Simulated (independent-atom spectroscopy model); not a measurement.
**Rb₂NaEuCl₆: electron backscattering and penetration**

Material: Rb₂NaEuCl₆, density 2.852 g/cm³ (from a DFT-relaxed cell). Monte Carlo simulation with 6000 electron tracks, free-atom Dirac elastic cross sections and the Joy-Luo stopping power; no straggling, secondaries or channelling.

Beam tilt 0° from the normal.

| beam (keV) | backscatter coefficient | mean exit energy / beam energy | depth holding 99 % of tracks (nm) | median deposition depth (nm) | radius holding 90 % of exits (nm) |
| --- | --- | --- | --- | --- | --- |
| 10 | 0.30 | 0.69 | 1100 | 330 | 560 |
| 20 | 0.31 | 0.70 | 3200 | 1000 | 1800 |
| 50 | 0.33 | 0.70 | 15000 | 4600 | 8500 |

Run: 2.5 s of CPU time on 1 thread of Intel(R) Xeon(R) Processor @ 2.60GHz (shared host), peak memory 0.87 GiB.
